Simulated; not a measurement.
Values for one crystal, relaxed and computed with PBEsol (plane waves, PAW); other levels are named.

```yaml
volume_per_atom: 17.79 Å³
electronic_character: metallic (no gap)
Pressure derivative B′: 5.1
mechanical_stability: unstable (C has a negative eigenvalue)
Bulk modulus (Birch–Murnaghan fit): 59.3 GPa
highest_zone_centre_frequency: 161 cm⁻¹
zone_centre_stability: no imaginary mode at Γ
```

Question: Which of these materials gives this?
(A) Ga, hcp (Mg type)
(B) Ni, hcp (Mg type)
(C) Zn, hcp (Mg type)
(D) Ru, hcp (Mg type)

Answer: A, Ga, hcp (Mg type)

Space group P6_3/mmc (hcp (Mg type)). The start of the workflow was typed in or built on a structure type; neither database checked (COD, Materials Project) lists it. It is not the phase usual at ambient conditions (space group No. 64). The PBEsol relaxation kept the symmetry of its start. As this level gives no gap, phonon frequencies hold no LO–TO term and depend on the k-mesh and smearing (Fermi–Dirac, 0.1 eV here). On the denser mesh and wider smearing of the elastic run this cell carries a stress of 0.3 GPa. Spin–orbit coupling is left out wherever it is not named.

Potentials: the earlier of the program's two PAW sets. The files were generated under PBE; for other functionals the program regenerates the frozen cores, and for LDA and PBEsol the local potential too.
